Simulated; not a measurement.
A starting guess for AlAs:

```yaml
crystal:
  lattice:
    - [0.00000, 2.62973, 2.62973]
    - [2.62973, 0.00000, 2.62973]
    - [2.62973, 2.62973, 0.00000]
  atoms:
    - { symbol: Al, position: [0.00000, 0.00000, 0.00000] }
    - { symbol: As, position: [0.50000, 0.50000, 0.50000] }
```

**Question.** What pressure does plane-wave PAW PBEsol find here?

**Answer.** -0.8 GPa.

**Question.** Cell and atoms are relaxed under the start's symmetry. What changes?

**Answer.** The volume shrinks by 0.9 % and the energy changes by 0 meV/atom; space group Fm-3m. Structure at the end of this first relaxation, on a coarse k-mesh:
```yaml
crystal:
  lattice:
    - [0.00000, 2.62152, 2.62152]
    - [2.62152, 0.00000, 2.62152]
    - [2.62152, 2.62152, 0.00000]
  atoms:
    - { symbol: Al, position: [0.00000, 0.00000, 0.00000] }
    - { symbol: As, position: [0.50000, 0.50000, 0.50000] }
```

The start of the workflow was typed in or built on a structure type; the Crystallography Open Database copy checked does not list it. It is not the phase usual at ambient conditions (space group No. 216). Symmetry was held in the PBEsol relaxation; whether a distortion lowers the energy is not shown.

Potentials: the earlier of the program's two PAW sets. The files were generated under PBE; for other functionals the program regenerates the frozen cores, and for LDA and PBEsol the local potential too.
